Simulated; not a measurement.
# Calculated electric field gradients for SiP₂O₇ with one atom moved

The cell is an entry of the Crystallography Open Database (COD), relaxed with PBE at fixed cell and then changed (atom 1 (Si) moved by 0.10 Å).

```
CELL_PARAMETERS angstrom
4.71580 0.00000 0.00000
-2.35790 4.08400 0.00000
0.00000 0.00000 11.91700
ATOMIC_POSITIONS crystal
Si 0.02121 0.00000 0.01040
Si 0.00000 0.00000 0.51040
P 0.66667 0.33333 0.39118
P 0.33333 0.66667 0.89118
P 0.66667 0.33333 0.12962
P 0.33333 0.66667 0.62962
O 0.94501 0.27345 0.09717
O 0.67155 0.94501 0.59717
O 0.72655 0.67155 0.09717
O 0.05499 0.72655 0.59717
O 0.32845 0.05499 0.09717
O 0.27345 0.32845 0.59717
O 0.66667 0.33333 0.26040
O 0.33333 0.66667 0.76040
O 0.94502 0.27346 0.42363
O 0.67155 0.94502 0.92363
O 0.72654 0.67155 0.42363
O 0.05498 0.72654 0.92363
O 0.32845 0.05498 0.42363
O 0.27346 0.32845 0.92363
```

Atom numbers follow the list; atoms alike are taken as one site, whose name carries the number of the first.

Level of theory: DFT, PBE, plane waves and PAW (field gradients read without the response of the frozen cores, which leaves them typically 4 to 6 % off), scalar-relativistic, 420 eV cutoff, Γ-centred 5×5×2 k-points, Fermi–Dirac smearing 0.02 eV.

C_Q = eQV_zz/h, which is 24.18 MHz for Q = 1 b and V_zz = 10²¹ V/m²; η = (V_xx − V_yy)/V_zz.

¹⁷O: I = 5/2, Q = -25.58 mb. Nuclear quadrupole moments: year-2017 set (Pyykkö).

Task: What field gradients does the calculation give at each kind of site?

Result: 

```csv
site,atoms (order as listed),first shell,V_zz (10²¹ V/m²),η,C_Q (MHz)
Si1,1,6 O at 1.69–1.85 Å,0.32,0.69,–
Si2,2,6 O at 1.77 Å,0.23,0.00,–
P3,"3, 6",4 O at 1.52–1.56 Å,4.14,0.00,–
P4,4,4 O at 1.52–1.56 Å,4.15,0.17,–
P5,5,4 O at 1.52–1.56 Å,4.15,0.18,–
O7,7,"1 P at 1.52 Å, 1 Si at 1.82 Å, angle 140°",12.67,0.28,-7.84
O8,"8, 12, 15, 17","1 P at 1.52 Å, 1 Si at 1.77 Å, angle 137°",12.48,0.30,-7.72
O9,9,"1 P at 1.52 Å, 1 Si at 1.80 Å, angle 135°",12.25,0.33,-7.57
O10,"10, 19","1 P at 1.52 Å, 1 Si at 1.77 Å, angle 137°",12.47,0.30,-7.71
O11,11,"1 P at 1.52 Å, 1 Si at 1.69 Å, angle 137°",12.34,0.30,-7.63
O13,"13, 14","2 P at 1.56 Å, angle 180°",16.41,0.01,-10.1
O16,16,"1 P at 1.52 Å, 1 Si at 1.85 Å, angle 138°",12.41,0.30,-7.68
O18,18,"1 P at 1.52 Å, 1 Si at 1.72 Å, angle 135°",12.16,0.34,-7.52
O20,20,"1 P at 1.52 Å, 1 Si at 1.74 Å, angle 140°",12.70,0.27,-7.85
```

At O13 V_zz points along the line of its two bonds (within 1°).

Si, P have no stable isotope with a ground-state quadrupole moment in the table, so no C_Q is given.

At this cell the PBE pressure is 5 GPa (principal stresses up to 8 GPa in size), so with PBE the cell would grow if it were relaxed. With the atom moved the PBE pressure is 5 GPa. The atoms aren't relaxed after the move (largest force 2.6 eV/Å).

The run took 31 s of wall time (31 s of CPU time) and 0.66 GiB at its peak, on 1 thread of AMD EPYC 9R14 (Zen 4) (x86_64; 16 cores open to the job, memory cap 3.0 GiB, no GPU), a shared host with a load of 0.2 a core.
